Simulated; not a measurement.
**Li2MgBr4 — quadrupolar parameters**

The cell is a computed structure from the Materials Project (it need not be an observed phase), taken as it stands.

```cif
data_Li2MgBr4
_symmetry_space_group_name_H-M 'Imma'
_symmetry_Int_Tables_number 74
_cell_length_a 7.9453
_cell_length_b 7.9654
_cell_length_c 10.6332
_cell_angle_alpha 90.000
_cell_angle_beta 90.000
_cell_angle_gamma 90.000
loop_
_atom_site_label
_atom_site_type_symbol
_atom_site_symmetry_multiplicity
_atom_site_Wyckoff_symbol
_atom_site_fract_x
_atom_site_fract_y
_atom_site_fract_z
Li1 Li 4 a 0.0000 0.5000 0.0000
Li3 Li 4 c 0.2500 0.2500 0.2500
Mg Mg 4 b 0.5000 0.0000 0.0000
Br7 Br 8 h 0.0000 0.0143 0.2538
Br9 Br 8 i 0.7580 0.2500 0.5039
```

One atom of each set is listed; the run and its k-mesh use a cell of 14 atoms with edges of 7.74, 7.74, 7.74 Å.

Method: Kohn–Sham DFT, PBE, plane waves and PAW, scalar-relativistic, 420 eV cutoff, Γ-centred 5×5×5 k-points, Fermi–Dirac smearing 0.02 eV.

C_Q = eQV_zz/h, which is 24.18 MHz for Q = 1 b and V_zz = 10²¹ V/m²; η = (V_xx − V_yy)/V_zz. ν_Q = 3|C_Q|/[2I(2I − 1)].

Li-7: I = 3/2, Q = -40.10 mb; 25Mg: I = 5/2, Q = 199.4 mb; 79Br: I = 3/2, Q = 308.7 mb. Q values from Pyykkö, Mol. Phys. 116, 1328 (2018).

```csv
site,atoms,first shell,C_Q (MHz),η,ν_Q (MHz)
Li1,2,6 Br at 2.70–2.86 Å,0.075,0.02,0.038
Li3,2,6 Br at 2.70–2.73 Å,-0.032,0.53,0.016
Mg,2,6 Br at 2.62–2.77 Å,-5.88,0.13,0.883
Br7,4,"1 Mg at 2.62 Å, 3 Li at 2.70–2.73 Å",131,0.16,65.7
Br9,4,"3 Li at 2.70–2.86 Å, 2 Mg at 2.77 Å",-116,0.14,58.2
```

At Br7 V_zz points along its shortest bond, to Mg (within 1°).

With these PAW files V_zz is typically within 2 to 3 % of all-electron values, but misses above 10 % occur on Li.

The run took 68 s of wall time (68 s of CPU time) and 0.82 GiB at its peak, on 1 thread of Intel Xeon Platinum 8488C (Sapphire Rapids) (x86_64; 2 cores open to the job, memory cap 2.5 GiB, no GPU), a shared host with a load of 0.8 a core.
